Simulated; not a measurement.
## Energy ranking of Ni2GeO structures

These are results of DFT PBE, scalar-relativistic, plane waves, PAW, not measurements. Settings: cutoff 420 eV, Γ-centred meshes spaced at most about 0.3 Å⁻¹, and about 0.25 Å⁻¹ or finer for metals (2π included), Gaussian smearing. Spin is collinear in cells that carry moments; the others ran without spin or lost their moments.

The zero of energy is the elements' standard structures at the same level (O₂ as a molecule); no fitted shifts are applied.

These are static total energies at zero pressure. The comparison covers the computed candidates alone. The k mesh leaves some 4 meV/atom of noise in the energy of each metallic cell. A magnetic state wasn't ruled out in cells without spin, among them P6_3/mmc, Pmm2. No Hubbard U is applied to the 3d shell of Ni. The magnetic state reached may not be the lowest.

Invented guesses were relaxed alike, and ends that match in structure, energy and magnetic state were merged. ΔE counts from the first row. Coordination counts Ge or Ni atoms around O (for each partner element, those within 1.25 times its shortest distance or 1.15 times the sum of covalent radii, where it is the nearest in units of that sum or under 1.3). The ends were matched against large subsets of the Crystallography Open Database and the Materials Project, so a missing match doesn't prove that a structure is unreported.

```csv
#,reached from,type and space group,atoms,Å³/atom,coordination,ΔE (meV/atom),gap on mesh (eV),moments,in databases
1,Mn2SbAs type (P-6m2),P-6m2 (No. 187),4,11.3,O 6,0,0.00,none,no match
2,a cell proposed by chemical analogy,P6_3/mmc (No. 194),8,11.3,O 6,11,0.00,none,no match
3,a cell proposed by chemical analogy,R-3m (No. 166),4,11.4,O 6,43,0.00,"parallel, 0.6 μB",no match
4,Ti2CuNi type (Pmm2),Pmm2 (No. 25),4,11.6,O 6,53,0.00,none,no match
5,a cell proposed by chemical analogy,P4/nmm (No. 129),8,10.8,O 4,93,0.00,"parallel, 0.3 μB",no match
6,random cell,Immm (No. 71),4,11.6,O 6,121,0.00,"parallel, 0.3 μB",no match
```

The lowest: Space group P-6m2 (No. 187), hexagonal, a = 2.969 Å, c = 5.920 Å. Around Ni lie 3 O at 2.15 Å, 3 Ge at 2.39 Å and 1 Ni at 2.60 Å; Ge is surrounded by 6 Ni at 2.39 Å; O has 6 Ni at 2.15 Å. Its energy over the elements is −0.24 eV/atom. Whether it is stable depends on the other phases of the system, which aren't compared here. An observed structure of this formula, if there is one, may be missing.

```
Ni Ge O
1.0
     2.96943    0.00000    0.00000
    -1.48472    2.57161    0.00000
     0.00000    0.00000    5.91972
Ni Ge O
2 1 1
Direct
  0.33333 0.66667 0.78059
  0.33333 0.66667 0.21941
  0.00000 0.00000 0.50000
  0.66667 0.33333 0.00000
```

The second: Space group P6_3/mmc (No. 194), hexagonal, a = 2.997 Å, c = 11.661 Å. Ni is surrounded by 3 O at 2.15 Å and 3 Ge at 2.39 Å; Ge is surrounded by 6 Ni at 2.39 Å; O is surrounded by 6 Ni at 2.15 Å. Counting Ge or Ni atoms around O, the first and the second both have O 6. Cells relaxed within their symmetry can be saddle points. Some types were kept out of the candidates beforehand, so the set may lack a known form.
